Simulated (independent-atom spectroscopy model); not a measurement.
CaMg₃Si₄O₁₂: microprobe k-ratios

Material: CaMg₃Si₄O₁₂, density 3.08 g/cm³ (from a DFT-relaxed cell). k-ratios are calculated against notional pure-element standards by Monte Carlo with 8000 tracks; absorption is included, secondary fluorescence is not, and H to Be give no line. Absorption of lines under 1 keV comes from tables that are poor there, so their k-ratios are uncertain by tens of per cent; lines near an edge of the matrix are ill-defined too.

Beam 20 keV at normal incidence, take-off angle 40°.

```csv
line,mass share (%),k-ratio,k / mass fraction,escaping fraction,mean depth (nm)
Ca Kα,9.6,0.0846,0.88,0.88,930
Mg Kα,17.5,0.103,0.59,0.47,1100
Si Kα,26.9,0.182,0.68,0.60,1000
O Kα,46.0,0.146,0.32,0.16,1100
```

Run: 0.93 s of CPU time on 1 thread of Intel(R) Xeon(R) Processor @ 2.60GHz (shared host), peak memory 0.87 GiB. The time includes the standards where they had not yet been cached.
